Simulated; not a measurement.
KH built on the zincblende prototype, relaxed with r2SCAN in a PAW code. The symmetry is F-43m (No. 216, cubic); a = 6.208 Å in the conventional setting, 29.91 Å³ an atom. K is surrounded by 4 H at 2.69 Å; H is surrounded by 4 K at 2.69 Å.

The axes x, y and z are those of this cell:
```
K H
1.0
     0.00000    3.10423    3.10423
     3.10423    0.00000    3.10423
     3.10423    3.10423    0.00000
K H
1 1
Direct
  0.00000 0.00000 0.00000
  0.25000 0.25000 0.25000
```

Unstrained: The PBE gap is indirect, 3.645 eV (X to L), below the direct gap of 3.805 eV at X. r2SCAN gives an indirect gap of 3.946 eV, from X to L; the least direct gap is 4.182 eV at X. With HSE06 the valence top lies at X and the conduction bottom at L, 4.598 eV higher; the smallest vertical gap, at X, is 4.819 eV. Meshes: PBE 8×8×8, r2SCAN 8×8×8, HSE06 6×6×6. Strains are changes of length per length. After each strain the atoms were relaxed again with r2SCAN within the symmetry that the strain leaves, so tilts or polar shifts that break it weren't tested; points keep the names that they have in the unstrained zone. No spin polarisation. The prototype was imposed, so other structures may be more stable.

**Question.** Estimate what epitaxial -1.89 % in the xy plane, free normal strain +2.86 % does to the gap.

**Answer.** PBE: the gap goes from 3.645 to 3.642 eV (-0.003 eV). r2SCAN: the gap goes from 3.946 to 3.943 eV (-0.003 eV). HSE06: the gap goes from 4.598 to 4.595 eV (-0.003 eV). The r2SCAN energy rises by 0.2 meV an atom.

**Question.** For epitaxial -4.12 % in the plane normal to [111], how far does the free direction move, and what happens to the gap?

**Answer.** The normal strain at zero normal stress is +2.83 %, 0.69 of the in-plane strain with the sign turned. PBE: the gap goes from 3.645 to 3.421 eV (-0.224 eV). r2SCAN: the gap goes from 3.946 to 3.734 eV (-0.212 eV). HSE06: the gap goes from 4.598 to 4.389 eV (-0.209 eV).

**Question.** Apply isotropic -0.87 % on every length. How far does the gap move, against the unstrained cell?

**Answer.** PBE: the gap goes from 3.645 to 3.677 eV (+0.032 eV). r2SCAN: the gap goes from 3.946 to 3.976 eV (+0.030 eV). HSE06: the gap goes from 4.598 to 4.638 eV (+0.040 eV). The r2SCAN energy rises by 0.5 meV an atom.

The meshes of the hybrids are coarse, so their gaps aren't converged to the digits shown.

Wall times with 2 atoms in the input: PBE single point (4 runs), 0.72 to 1.9 s each; r2SCAN single point (4 runs), 1.8 to 5.8 s each; HSE06 single point (4 runs), 20 to 61 s each. They ran on 2 to 4 threads (processor not recorded). The times give a sense of scale, and aren't a controlled comparison. The program was a development build.
